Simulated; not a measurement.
Input:

Input:
```yaml
crystal:
  lattice:
    - [3.9664654714, 0.0, 0.0]
    - [0.0, 3.9664654714, 0.0]
    - [0.0, 0.0, 3.9664654714]
  atoms:
    - { symbol: Pb, position: [0.0, 0.0, 0.0] }
    - { symbol: Ti, position: [0.5, 0.5, 0.5] }
    - { symbol: O, position: [0.0, 0.5, 0.5] }
    - { symbol: O, position: [0.5, 0.0, 0.5] }
    - { symbol: O, position: [0.5, 0.5, 0.0] }
kpoints:
  mp_grid: { grid: [7, 7, 7] }
hamiltonian:
  xc: pbe
  pseudopotentials: { kind: paw }
scf:
  occupations: { method: fixed }
phonons:
  method: dfpt
  response_accuracy: low
  eigenvectors: true
  rigid_motions: translations
  dielectric: true
  raman: true
```

Output (shortened):

```
Pseudopotential: Pb, paw, valence charge 14
Pseudopotential: Ti, paw, valence charge 12
Pseudopotential: O, paw, valence charge 6
Functional definition: PBE
Crystal: 5 atoms, lattice volume = 62.404 Å³
Basis set: ecut = 420 eV, 1213 PW (Γ), exchange–correlation on 54×54×54 points (8 copies of the dense FFT grid, shifted against one another)
Bands: 27, of which v1, the nominal top of the filled ones, is band 22 counted from 1 (21 counted from 0)
Symmetry: 48 space group operations
k-points: 100 of 343 (irreducible under 2 space group operations, time reversal used)
SCF iter   1: F=—  HF=-16112.337656 eV  |F-HF|=—  |Δ(HF+E_count)|=         —  Δρ=1.35e-3  dr2=1.52e-3  ethr=1.77e-3  ⟨swp⟩=4.1  Hψ=10864  notcnv=0  defer=214
preconditioner: auto → Resta (q_TF=auto, 2.574 Å⁻¹)
SCF iter   2: F=—  HF=-16112.337688 eV  |F-HF|=—  |Δ(HF+E_count)|=   3.14e-5  Δρ=8.50e-4  dr2=3.76e-4  ethr=3.45e-6  ⟨swp⟩=3.1  Hψ=5384  notcnv=0  defer=286
SCF iter   3: F=—  HF=-16112.337715 eV  |F-HF|=—  |Δ(HF+E_count)|=   2.73e-5  Δρ=3.81e-4  dr2=1.27e-4  ethr=8.54e-7  ⟨swp⟩=2.0  Hψ=3710  notcnv=0  defer=287
SCF iter   4: F=—  HF=-16112.337737 eV  |F-HF|=—  |Δ(HF+E_count)|=   2.19e-5  Δρ=1.24e-4  dr2=1.67e-5  ethr=2.89e-7  ⟨swp⟩=2.0  Hψ=3027  notcnv=0  defer=227
SCF iter   5: F=—  HF=-16112.337741 eV  |F-HF|=—  |Δ(HF+E_count)|=   3.95e-6  Δρ=3.00e-5  dr2=6.46e-7  ethr=3.80e-8  ⟨swp⟩=2.0  Hψ=3510  notcnv=0  defer=156
SCF iter   6: F=—  HF=-16112.337740 eV  |F-HF|=—  |Δ(HF+E_count)|=   1.32e-6  Δρ=4.91e-6  dr2=1.46e-8  ethr=1.47e-9  ⟨swp⟩=2.8  Hψ=5023  notcnv=0  defer=109
SCF iter   7: F=—  HF=-16112.337740 eV  |F-HF|=—  |Δ(HF+E_count)|=   1.14e-8  Δρ=9.57e-7  dr2=4.31e-10  ethr=3.31e-11  ⟨swp⟩=2.0  Hψ=3604  notcnv=0  defer=109
SCF iter   8: F=-16112.337740 eV  HF=-16112.337740 eV  |F-HF|=2.00e-11  |Δ(HF+E_count)|=  3.04e-10  Δρ=2.48e-7  dr2=3.93e-11  ethr=1.00e-12  ⟨swp⟩=12.4  Hψ=16133  notcnv=0
SCF 1 converged in 8 iterations: F = -16112.337740 eV  dr2 = 3.93e-11
NSCF: frozen V_eff on 7 k-points
DFPT response loops at Γ: preconditioner auto → none (the input reference at scf.mixing.eps_inf says where Resta's filter doesn't serve); β = 0.50 …
── the response to a field inside a basis, on 10×10×10 k-points: an SCF that follows is theirs, and a resumed run solves both again ──
Crystal: 5 atoms, lattice volume = 62.404 Å³
Bands: 23, of which v1, the nominal top of the filled ones, is band 22 counted from 1 (21 counted from 0)
k-points: 35
SCF iter   1: F=—  HF=-16112.323080 eV  |F-HF|=—  |Δ(HF+E_count)|=         —  Δρ=3.66e-4  dr2=1.92e-5  ethr=1.00e-1
preconditioner: auto → Resta (q_TF=auto, 2.574 Å⁻¹)
SCF iter   2: F=—  HF=-16112.323081 eV  |F-HF|=—  |Δ(HF+E_count)|=   1.17e-6  Δρ=1.63e-4  dr2=9.29e-6  ethr=4.37e-8
SCF iter   3: F=—  HF=-16112.323082 eV  |F-HF|=—  |Δ(HF+E_count)|=   8.71e-7  Δρ=9.37e-5  dr2=1.72e-6  ethr=2.11e-8
SCF iter   4: F=—  HF=-16112.323082 eV  |F-HF|=—  |Δ(HF+E_count)|=   3.40e-7  Δρ=1.70e-5  dr2=1.20e-7  ethr=3.90e-9
SCF iter   5: F=—  HF=-16112.323082 eV  |F-HF|=—  |Δ(HF+E_count)|=   3.17e-8  Δρ=3.32e-6  dr2=8.67e-9  ethr=2.73e-10
SCF iter   6: F=—  HF=-16112.323082 eV  |F-HF|=—  |Δ(HF+E_count)|=   1.08e-9  Δρ=6.53e-7  dr2=2.36e-10  ethr=1.97e-11
SCF iter   7: F=-16112.323082 eV  HF=-16112.323082 eV  |F-HF|=7.28e-12  |Δ(HF+E_count)|=  2.73e-11  Δρ=1.05e-7  dr2=9.46e-12  ethr=1.00e-12
SCF 1 converged in 7 iterations: F = -16112.323082 eV  dr2 = 9.46e-12
DFPT response loops at Γ: mixed as the last ones told, above
DFPT response loops at Γ: mixed as the last ones told, above
SCF converged after 8 iterations
Free energy (F): -16112.337740 eV
Harris-Foulkes:  -16112.337740 eV  (|F-HF|=2.00e-11)
Internal energy: -16112.337740 eV  (E = F + TS)
E sigma→0 (E₀):  -16112.337740 eV
Fermi energy:    10.305949 eV
--- Per-component energies (eV) ---
  E_band       = -166.763597
  E_kinetic    = 1082.708627
  E_local      = -2587.267360  (includes V_loc(G=0)·N_el)
  E_nonlocal   = 496.325699
  E_hartree    = 991.025540
  E_xc         = -542.438371
  E_vxc        = -540.289737  (∫ρ·V_xc dr)
  E_paw        = -11919.778574  (= ΣΔE_a)
  E_vpaw       = -600.299337  (= ΣTr[D̂ρ^β])
  E_aug_tail   = 0.007506  (compensation charges beyond the density's cutoff)
  E_ewald      = -3632.920806
  E_smearing   =  0.000000  (= −TS)
  E_closure    =  0.000000  (closes the sum)
  Σ components = -16112.337740   (vs F -16112.337740, Δ=0.00e0)
  [band-id]    e_kinetic+e_local+e_nonlocal+2·e_hartree+e_vxc+e_vpaw+e_augmentation_tail = -166.763522   (vs E_band -166.763597, Δ=7.51e-5)
--- Band table (eV; the first three rows and the last of 100) ---
  k-point 0: bands = ["-46.3889", "-22.6167", "-22.6167", "-22.6167", "-7.3662", "-6.3143", "-6.3143", "-5.0943", "-5.0943", "-5.0943", "-4.9538", "-4.9538", "4.5673", "6.7092", "6.7092", "6.7092", "9.0656", "9.0656", "9.0656", "9.5423", "9.5423", "9.5423", …
  k-point 1: bands = ["-46.3887", "-22.6275", "-22.6163", "-22.6163", "-7.2763", "-6.2812", "-6.2811", "-5.1019", "-5.1019", "-5.0936", "-4.9918", "-4.9495", "4.2124", "6.7888", "6.7888", "6.9361", "8.8677", "8.8677", "9.0198", "9.2257", "9.4791", "9.4791", …
  k-point 2: bands = ["-46.3883", "-22.6516", "-22.6154", "-22.6154", "-7.0645", "-6.2081", "-6.1981", "-5.1190", "-5.1190", "-5.0923", "-5.0853", "-4.9410", "3.6726", "6.6433", "7.0088", "7.0088", "8.3641", "8.3641", "8.9221", "9.4672", "9.5006", "9.5006", …
  k-point 99: bands = ["-46.3869", "-22.6676", "-22.6676", "-22.6231", "-6.6047", "-6.0156", "-5.9943", "-5.1314", "-5.0800", "-5.0380", "-5.0099", "-4.8277", "3.0186", "5.9667", "6.2133", "6.5816", "6.6891", "7.8609", "8.5362", "8.8971", "8.9590", "10.1051", …
--- Phonons (Γ-DFPT): 4 representative perturbations + reference, on 100 of 343 k-points (Σ response iterations 12) ---
  ASR residual: 3.416e-4 → 0.000e0 eV/Å²; symmetrization residual: 8.691e-5 eV/Å²
  ASR residual per site (eV/Å²): 1.87e-4 3.42e-4 1.73e-4 1.73e-4 1.73e-4
  Γ frequencies (cm⁻¹): -191.04 -191.04 -191.04 0.00 0.00 0.00 83.11 83.11 83.11 230.31 230.31 230.31 460.43 460.43 460.43
  ε∞ (high-frequency dielectric tensor):
        8.497825     0.000000     0.000000
        0.000000     8.497825     0.000000
        0.000000     0.000000     8.497825
  ε⁰ (static dielectric tensor): not given — an optical mode at Γ is not stable, and the ionic part, a sum over the modes at Γ, is formed only where all of …
  softest optical mode at Γ: -191.04 cm⁻¹; the repairs (sum rule, projections) moved no ω² at Γ by more than (5.01 cm⁻¹)²
  Born effective charges Z* (e; rows j = field, columns β = displacement):
    site 0:
         3.85800    0.00000    0.00000
         0.00000    3.85800    0.00000
         0.00000    0.00000    3.85800
    site 1:
         7.26579    0.00000    0.00000
         0.00000    7.26579    0.00000
         0.00000    0.00000    7.26579
    site 2:
        -5.99092    0.00000    0.00000
         0.00000   -2.56644    0.00000
         0.00000    0.00000   -2.56644
    site 3:
        -2.56644    0.00000    0.00000
         0.00000   -5.99092    0.00000
         0.00000    0.00000   -2.56644
    site 4:
        -2.56644    0.00000    0.00000
         0.00000   -2.56644    0.00000
         0.00000    0.00000   -5.99092
  Z* charge neutrality: 5.789e-4 e pre-enforcement
  solved inside a basis spanned on kpoints, on 10×10×10 k-points transformed towards the longest dipole …
  Raman tensors (in the event stream and the table raman_tensors.tsv) …
  optical modes at Γ without the LO–TO term, one row a degenerate level:
      ω (cm⁻¹)  modes    IR ((D/Å)²/amu)  static Raman (Å⁴/amu)  depolarisation
       -191.04      3           269.5186                 0.0000               —
         83.11      3             1.7871                 0.0000               —
        230.31      3             0.0000                 0.0000               —
        460.43      3            22.2534                 0.0000               —
  optical modes at Γ + LO–TO along q̂ = [1.0000, 0.0000, 0.0000]:
      ω (cm⁻¹)  modes    IR ((D/Å)²/amu)  static Raman (Å⁴/amu)  depolarisation
       -191.04      2           179.6790                 0.0000               —
         81.09      1             0.0113                 0.0000               —
         83.11      2             1.1914                 0.0000               —
        230.31      3             0.0000                 0.0000               —
        414.80      1             9.1737                 0.0000               —
        460.43      2            14.8356                 0.0000               —
        630.34      1            88.6680                 0.0000               —
  optical modes at Γ + LO–TO along q̂ = [0.0000, 1.0000, 0.0000]:
      ω (cm⁻¹)  modes    IR ((D/Å)²/amu)  static Raman (Å⁴/amu)  depolarisation
       -191.04      2           179.6790                 0.0000               —
         81.09      1             0.0113                 0.0000               —
         83.11      2             1.1914                 0.0000               —
        230.31      3             0.0000                 0.0000               —
        414.80      1             9.1737                 0.0000               —
        460.43      2            14.8356                 0.0000               —
        630.34      1            88.6680                 0.0000               —
  optical modes at Γ + LO–TO along q̂ = [0.0000, 0.0000, 1.0000]:
      ω (cm⁻¹)  modes    IR ((D/Å)²/amu)  static Raman (Å⁴/amu)  depolarisation
       -191.04      2           179.6790                 0.0000               —
         81.09      1             0.0113                 0.0000               —
         83.11      2             1.1914                 0.0000               —
        230.31      3             0.0000                 0.0000               —
        414.80      1             9.1737                 0.0000               —
        460.43      2            14.8356                 0.0000               —
        630.34      1            88.6680                 0.0000               —
```

Cost: about 6 core-minutes (a rough figure) on shared cores.

Space group Pm-3m (cubic perovskite). This is a known high-temperature phase of the composition, computed here at zero pressure and temperature. The cell was relaxed with PBE under the symmetry of its start. At this level the phase is dynamically unstable (imaginary phonons). The run is not spin-polarised. Spin–orbit coupling is left out wherever it is not named.

Potentials: the later of the program's two PAW sets.

The program is a plane-wave DFT code.
